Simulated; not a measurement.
Relaxed PbS (rock salt):

```yaml
crystal:
  lattice:
    - [0.00000, 5.90270, 5.90270]
    - [2.95135, 0.00000, 2.95135]
    - [2.95135, 2.95135, 0.00000]
  atoms:
    - { symbol: Pb, position: [0.25000, 0.50000, 0.50000] }
    - { symbol: Pb, position: [0.75000, 0.50000, 0.50000] }
    - { symbol: S, position: [0.00000, 0.00000, 0.00000] }
    - { symbol: S, position: [0.50000, 0.00000, 0.00000] }
```

A phonon eigenvector at L = (0.5, 0.0, 0.0) is frozen into this cell: atom i moves by Q times the vector below, so Q is the largest atomic displacement, in Å. The cell is held. (q is in reciprocal vectors of the primitive cell; the cell shown is doubled to hold the pattern.)

```csv
atom,x,y,z
Pb1,-0.577,0.577,0.577
Pb2,0.577,-0.577,-0.577
```

Atoms not listed stay in place.

Method: PBEsol (plane waves to 420 eV, PAW, scalar-relativistic). k mesh 5×10×10 (Γ-centred), Fermi-Dirac smearing 0.05 eV. E stands for the smeared free energy. PbS was relaxed with its symmetry unable to fall. Spin-orbit coupling is left out, though Pb is heavy. The relaxation of PbS began in P3_121 and ended in this group. The zero of ΔE is the undisplaced structure.

```tsv
Q (Å)	ΔE (eV/cell)
-0.180	0.2779
-0.120	0.1241
-0.060	0.0311
0.000	0.0000
0.060	0.0311
0.120	0.1241
0.180	0.2779
```

Problem. Which DFPT wavenumber at L = (0.5, 0.0, 0.0) belongs to this mode?
(A) 53 cm⁻¹
(B) 107 cm⁻¹
(C) 233 cm⁻¹
(D) 197 cm⁻¹

Solution. B, 107 cm⁻¹. The curvature of the scan gives 107 cm⁻¹

(For displaced atoms, the force is minus the slope of the energy, and its curvature is a force constant, which sets phonon frequencies.)
